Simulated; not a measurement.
Geometry optimisation: input, command and trajectory.

```yaml
crystal:
  lattice:
    - [6.4464016235, 0.0, 0.0]
    - [-3.2232008118, 5.582747569, 0.0]
    - [0.0, 0.0, 5.1742319331]
  atoms:
    - { symbol: Ir, position: [0.3333333333, 0.6666666667, 0.25], spin: 0.17 }
    - { symbol: Ir, position: [0.6666666667, 0.3333333333, 0.75], spin: 0.17 }
    - { symbol: Se, position: [0.833, 0.666, 0.25], spin: 0.02 }
    - { symbol: Se, position: [0.167, 0.833, 0.75], spin: 0.02 }
    - { symbol: Se, position: [0.334, 0.167, 0.25], spin: 0.02 }
    - { symbol: Se, position: [0.167, 0.334, 0.75], spin: 0.02 }
    - { symbol: Se, position: [0.833, 0.167, 0.25], spin: 0.02 }
    - { symbol: Se, position: [0.666, 0.833, 0.75], spin: 0.02 }
basis:
  ecutwfc: 420
kpoints:
  mp_grid: { grid: [3, 3, 4] }
hamiltonian:
  xc: pbe
scf:
  occupations: { method: gaussian, width: 0.1 }
  lower_state_search: "off"
output:
  forces: true
  stress: true
  eigenvalues: true
  populations: true
magnetization:
  spin_polarized: true
relax:
  adjacent_minimum: "off"
  f_tol: 0.04
  max_steps: 70
  cell: { stress_tol: 0.4 }
```

```bash
dft run input.yaml --threads 1 --pin off --max-ram 2560MiB --backend cpu --events-out ev --progress --plain --runs-dir out
```

Level of theory: DFT PBE, scalar-relativistic, plane waves, PAW.

Of 16 frames 10 are shown, positions in Å and forces in eV/Å; the SCF threshold varies from step to step. Steps run on the plane waves of an earlier cell, with a Pulay correction in the pressure. The basis is chosen afresh for the last frame, the zero of the energies, and at times for earlier ones too; energy and pressure step there, also at an unchanged geometry. Here that happened at step 11 (-26 meV/atom, 1.9 GPa); the frames before carry an error of that size. The end is built of chains, and without a dispersion correction their distances are poorly fixed.

```xyz
8
Lattice="6.4464 0.0000 0.0000 -3.2232 5.5827 0.0000 0.0000 0.0000 5.1742" Properties=species:S:1:pos:R:3:forces:R:3 pbc="T T T" step=1 free_energy_over_end_meV_per_atom=1111.06 pressure_GPa=-14.59
Ir    0.0000    3.7218    1.2936    0.0000    0.0000    0.0000
Ir    3.2232    1.8609    3.8807    0.0000    0.0000    0.0000
Se    3.2232    3.7181    1.2936    0.0000   -0.6996    0.0000
Se   -1.6084    4.6504    3.8807    0.6058   -0.3498    0.0000
Se    1.6148    0.9323    1.2936    0.6058    0.3498    0.0000
Se    0.0000    1.8646    3.8807    0.0000    0.6996    0.0000
Se    4.8316    0.9323    1.2936   -0.6058    0.3498    0.0000
Se    1.6084    4.6504    3.8807   -0.6058   -0.3498    0.0000
8
Lattice="6.0848 0.0000 0.0000 -3.0424 5.2696 0.0000 0.0000 0.0000 4.6711" Properties=species:S:1:pos:R:3:forces:R:3 pbc="T T T" step=3 free_energy_over_end_meV_per_atom=735.07 pressure_GPa=-2.17
Ir    0.0000    3.5131    1.1678    0.0000    0.0000    0.0000
Ir    3.0424    1.7565    3.5034    0.0000    0.0000    0.0000
Se    3.0424    3.3988    1.1678    0.0000   -0.4820    0.0000
Se   -1.4222    4.3342    3.5034    0.4174   -0.2410    0.0000
Se    1.6202    0.9354    1.1678    0.4174    0.2410    0.0000
Se    0.0000    1.8708    3.5034    0.0000    0.4820    0.0000
Se    4.4646    0.9354    1.1678   -0.4174    0.2410    0.0000
Se    1.4222    4.3342    3.5034   -0.4174   -0.2410    0.0000
8
Lattice="6.1471 0.0000 0.0000 -3.0735 5.3235 0.0000 0.0000 0.0000 4.4187" Properties=species:S:1:pos:R:3:forces:R:3 pbc="T T T" step=4 free_energy_over_end_meV_per_atom=648.29 pressure_GPa=3.47
Ir    0.0000    3.5490    1.1047    0.0000    0.0000    0.0000
Ir    3.0735    1.7745    3.3140    0.0000    0.0000    0.0000
Se    3.0735    3.3715    1.1047    0.0000    0.0131    0.0000
Se   -1.3831    4.3475    3.3140   -0.0113    0.0065    0.0000
Se    1.6905    0.9760    1.1047   -0.0113   -0.0065    0.0000
Se    0.0000    1.9520    3.3140    0.0000   -0.0131    0.0000
Se    4.4566    0.9760    1.1047    0.0113   -0.0065    0.0000
Se    1.3831    4.3475    3.3140    0.0113    0.0065    0.0000
8
Lattice="6.5727 0.0000 0.0000 -3.2864 5.6922 0.0000 0.0000 0.0000 3.9129" Properties=species:S:1:pos:R:3:forces:R:3 pbc="T T T" step=6 free_energy_over_end_meV_per_atom=400.24 pressure_GPa=10.55
Ir    0.0000    3.7948    0.9782    0.0000    0.0000    0.0000
Ir    3.2864    1.8974    2.9347    0.0000    0.0000    0.0000
Se    3.2864    3.5094    0.9782    0.0000    0.5274    0.0000
Se   -1.3960    4.6008    2.9347   -0.4567    0.2637    0.0000
Se    1.8904    1.0914    0.9782   -0.4567   -0.2637    0.0000
Se    0.0000    2.1828    2.9347    0.0000   -0.5274    0.0000
Se    4.6824    1.0914    0.9782    0.4567   -0.2637    0.0000
Se    1.3960    4.6008    2.9347    0.4567    0.2637    0.0000
8
Lattice="7.1995 0.0000 0.0000 -3.5998 6.2350 0.0000 0.0000 0.0000 3.5967" Properties=species:S:1:pos:R:3:forces:R:3 pbc="T T T" step=8 free_energy_over_end_meV_per_atom=135.99 pressure_GPa=5.84
Ir    0.0000    4.1566    0.8992    0.0000    0.0000    0.0000
Ir    3.5998    2.0783    2.6976    0.0000    0.0000    0.0000
Se    3.5998    3.8119    0.8992    0.0000   -0.0002    0.0000
Se   -1.5014    5.0234    2.6976    0.0002   -0.0001    0.0000
Se    2.0984    1.2115    0.8992    0.0002    0.0001    0.0000
Se    0.0000    2.4230    2.6976    0.0000    0.0002    0.0000
Se    5.1011    1.2115    0.8992   -0.0002    0.0001    0.0000
Se    1.5014    5.0234    2.6976   -0.0002   -0.0001    0.0000
8
Lattice="7.5218 0.0000 0.0000 -3.7609 6.5141 0.0000 0.0000 0.0000 3.5177" Properties=species:S:1:pos:R:3:forces:R:3 pbc="T T T" step=9 free_energy_over_end_meV_per_atom=66.94 pressure_GPa=2.31
Ir    0.0000    4.3427    0.8794    0.0000    0.0000    0.0000
Ir    3.7609    2.1714    2.6383    0.0000    0.0000    0.0000
Se    3.7609    3.9377    0.8794    0.0000    0.0755    0.0000
Se   -1.5297    5.2259    2.6383   -0.0654    0.0377    0.0000
Se    2.2312    1.2882    0.8794   -0.0654   -0.0377    0.0000
Se    0.0000    2.5764    2.6383    0.0000   -0.0755    0.0000
Se    5.2906    1.2882    0.8794    0.0654   -0.0377    0.0000
Se    1.5297    5.2259    2.6383    0.0654    0.0377    0.0000
8
Lattice="7.7501 0.0000 0.0000 -3.8751 6.7118 0.0000 0.0000 0.0000 3.4441" Properties=species:S:1:pos:R:3:forces:R:3 pbc="T T T" step=11 free_energy_over_end_meV_per_atom=25.44 pressure_GPa=1.79
Ir    0.0000    4.4745    0.8610    0.0000    0.0000    0.0000
Ir    3.8751    2.2373    2.5831    0.0000    0.0000    0.0000
Se    3.8751    4.0391    0.8610    0.0000   -0.0245    0.0000
Se   -1.5604    5.3755    2.5831    0.0212   -0.0122    0.0000
Se    2.3146    1.3364    0.8610    0.0212    0.0122    0.0000
Se    0.0000    2.6727    2.5831    0.0000    0.0245    0.0000
Se    5.4355    1.3364    0.8610   -0.0212    0.0122    0.0000
Se    1.5604    5.3755    2.5831   -0.0212   -0.0122    0.0000
8
Lattice="8.2123 0.0000 0.0000 -4.1061 7.1120 0.0000 0.0000 0.0000 3.4385" Properties=species:S:1:pos:R:3:forces:R:3 pbc="T T T" step=13 free_energy_over_end_meV_per_atom=3.03 pressure_GPa=-0.58
Ir    0.0000    4.7414    0.8596    0.0000    0.0000    0.0000
Ir    4.1061    2.3707    2.5788    0.0000    0.0000    0.0000
Se    4.1061    4.1723    0.8596    0.0000   -0.0914    0.0000
Se   -1.5603    5.6422    2.5788    0.0791   -0.0457    0.0000
Se    2.5459    1.4699    0.8596    0.0791    0.0457    0.0000
Se    0.0000    2.9397    2.5788    0.0000    0.0914    0.0000
Se    5.6664    1.4699    0.8596   -0.0791    0.0457    0.0000
Se    1.5603    5.6422    2.5788   -0.0791   -0.0457    0.0000
8
Lattice="8.3853 0.0000 0.0000 -4.1926 7.2619 0.0000 0.0000 0.0000 3.3850" Properties=species:S:1:pos:R:3:forces:R:3 pbc="T T T" step=14 free_energy_over_end_meV_per_atom=0.96 pressure_GPa=0.40
Ir    0.0000    4.8412    0.8463    0.0000    0.0000    0.0000
Ir    4.1926    2.4206    2.5388    0.0000    0.0000    0.0000
Se    4.1926    4.2253    0.8463    0.0000    0.0488    0.0000
Se   -1.5629    5.7436    2.5388   -0.0423    0.0244    0.0000
Se    2.6297    1.5183    0.8463   -0.0423   -0.0244    0.0000
Se    0.0000    3.0365    2.5388    0.0000   -0.0488    0.0000
Se    5.7556    1.5183    0.8463    0.0423   -0.0244    0.0000
Se    1.5629    5.7436    2.5388    0.0423    0.0244    0.0000
8
Lattice="8.3472 0.0000 0.0000 -4.1736 7.2289 0.0000 0.0000 0.0000 3.4038" Properties=species:S:1:pos:R:3:forces:R:3 pbc="T T T" step=16 free_energy_over_end_meV_per_atom=0.00 pressure_GPa=0.03
Ir    0.0000    4.8193    0.8509    0.0000    0.0000    0.0000
Ir    4.1736    2.4096    2.5528    0.0000    0.0000    0.0000
Se    4.1736    4.2130    0.8509    0.0000   -0.0088    0.0000
Se   -1.5618    5.7209    2.5528    0.0076   -0.0044    0.0000
Se    2.6118    1.5079    0.8509    0.0076    0.0044    0.0000
Se    0.0000    3.0159    2.5528    0.0000    0.0088    0.0000
Se    5.7354    1.5079    0.8509   -0.0076    0.0044    0.0000
Se    1.5618    5.7209    2.5528   -0.0076   -0.0044    0.0000
```

The start puts this composition into another compound's structure type, which needn't suit it. At the end the space group is P6_3/mmc (tolerance 0.05 Å).

The run took 3.3 min on 1 thread of Intel(R) Xeon(R) 6975P-C (Granite Rapids), on a shared host, peak memory 0.7 GiB.

The k mesh is coarse. Spin-orbit coupling is left out, which matters for the bands of heavy elements.